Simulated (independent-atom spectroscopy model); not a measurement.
Peak areas are calculated for a homogeneous solid (computed cross sections, dipole angular factors, TPP-2M paths, tabulated binding energies of the elements, no chemical shifts). The TPP-2M gap parameter is set to 0, which shortens the paths if the solid is an insulator. Listed are full shells bound by more than 14 eV, with kinetic energy above 150 eV and area above 1 % of the strongest (a doublet is listed only if both partners pass the cuts on binding and kinetic energy, and then whole if its stronger partner passes 1 %); Auger lines and the 2s levels of N, O and F are left out, and shallow levels are bands in real solids. Conditions: photon energy 1486.7 eV, 45° between source and analyser; density 4.34 g/cm³.

**Question.** Which composition gives this spectrum?

```
binding energy (eV)  relative intensity
               16.9                 8.4
               17.7                 5.9
               73.5                14.1
               75.1                 9.6
               77.3                 5.0
               88.6                21.8
               91.4                11.4
              122.5                 5.1
              122.9                 4.0
              139.8                11.1
              162.5                26.1
              163.6                13.4
              230.9                28.9
              443.9                64.2
              451.4                44.1
              665.3                35.1
              703.2                16.7
              827.2                10.0
              932.7                49.5
              952.3                25.0
             1021.8               100.0
             1044.9                50.0
             1096.7                12.0
             1196.2                20.9
```

In this model the signal per atom, relative to the largest, is 1.00 for the peak at 443.9, 0.770 for the peak at 932.7, 0.778 for the peak at 1021.8, 0.113 for the peak at 230.9.

A. Zn₂In₂Cu₂S₃
B. ZnIn₂Cu₂S₅
C. Zn₂InCuS₄
D. Zn₃InCuS₅

**Answer.** C. Assignments: 16.9 In 4d5/2, 17.7 In 4d3/2, 73.5 In 4p, 75.1 Cu 3p3/2, 77.3 Cu 3p1/2, 88.6 Zn 3p3/2, 91.4 Zn 3p1/2, 122.5 Cu 3s, 122.9 In 4s, 139.8 Zn 3s, 162.5 S 2p3/2, 163.6 S 2p1/2, 230.9 S 2s, 443.9 In 3d5/2, 451.4 In 3d3/2, 665.3 In 3p3/2, 703.2 In 3p1/2, 827.2 In 3s, 932.7 Cu 2p3/2, 952.3 Cu 2p1/2, 1021.8 Zn 2p3/2, 1044.9 Zn 2p1/2, 1096.7 Cu 2s, 1196.2 Zn 2s. Intensity over signal per atom gives In 64.2/1.00 ≈ 64, Cu 49.5/0.770 ≈ 64, Zn 100.0/0.778 ≈ 130, S 28.9/0.113 ≈ 260, in the ratio 1 : 1 : 2 : 4.
